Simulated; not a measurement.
BrSi:
```yaml
crystal:
  lattice:
    - [3.97501, 0.00000, 0.00000]
    - [-1.98751, 3.44246, 0.00000]
    - [0.00000, 0.00000, 37.00000]
  atoms:
    - { symbol: Si, position: [0.33333, 0.66667, 0.49043] }
    - { symbol: Si, position: [0.66667, 0.33333, 0.50957] }
    - { symbol: Br, position: [0.33333, 0.66667, 0.42964] }
    - { symbol: Br, position: [0.66667, 0.33333, 0.57036] }
```
Free-standing layer in the xy plane with vacuum along z and no interaction between images.

Relaxed with PBE. Special points in fractions of this cell's reciprocal vectors: Γ (0.000, 0.000, 0.000); M (0.500, 0.000, 0.000); K (0.333, 0.333, 0.000).

### Question
List the band energies nearest the valence-band maximum at these points for PBE in a plane-wave PAW code.

### Answer
In eV from the valence-band maximum; about four levels below and three above (degenerate sets whole), none deeper than 8.9 eV; points with the same levels are listed once.

| k | below | above |
|---|---|---|
| Γ | -1.51 -1.51 0.00 0.00 | 1.19 2.53 3.32 3.32 |
| M | -2.77 -2.51 -1.88 -0.74 | 1.46 3.11 3.49 |
| K | -2.77 -2.27 -2.27 -1.74 | 3.57 3.57 4.66 |

Space group P-3m1 (capped honeycomb (chair)-type). The layer was typed in or built on a layer type; whether it exists free-standing was not checked. The PBE relaxation kept the symmetry of its start; its stability against distortions is not shown here. Scalar-relativistic: spin–orbit coupling is off unless named, which matters more the heavier the elements.

Potentials: the later of the program's two PAW sets.
